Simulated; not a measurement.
A starting guess for CdS:

```yaml
crystal:
  lattice:
    - [3.98409, 0.00000, 0.00000]
    - [-1.99204, 3.45032, 0.00000]
    - [0.00000, 0.00000, 5.55285]
  atoms:
    - { symbol: Cd, position: [0.00000, 0.00000, 0.00000] }
    - { symbol: Cd, position: [0.00000, 0.00000, 0.50000] }
    - { symbol: S, position: [0.33333, 0.66667, 0.25000] }
    - { symbol: S, position: [0.66667, 0.33333, 0.75000] }
```

### Question
What pressure does PBE in a plane-wave PAW code find here?

### Answer
10.4 GPa.

### Question
Cell and atoms are relaxed under the start's symmetry. What changes?

### Answer
The volume grows by 10.5 % and the energy changes by -169 meV/atom; space group P6_3/mmc. Structure at the end of this first relaxation, on a coarse k-mesh:
```yaml
crystal:
  lattice:
    - [3.87790, 0.00000, 0.00000]
    - [-1.93895, 3.35836, 0.00000]
    - [0.00000, 0.00000, 6.47566]
  atoms:
    - { symbol: Cd, position: [0.00000, 0.00000, 0.00000] }
    - { symbol: Cd, position: [0.00000, 0.00000, 0.50000] }
    - { symbol: S, position: [0.33333, 0.66667, 0.25000] }
    - { symbol: S, position: [0.66667, 0.33333, 0.75000] }
```

A made-up cell: these elements were put on the sites of a structure type; neither database checked (COD, Materials Project) lists it. It is not the phase usual at ambient conditions (space group No. 186, 216). The PBE relaxation kept the symmetry of its start; whether a distortion lowers the energy is not shown.

Potentials: the later of the program's two PAW sets.
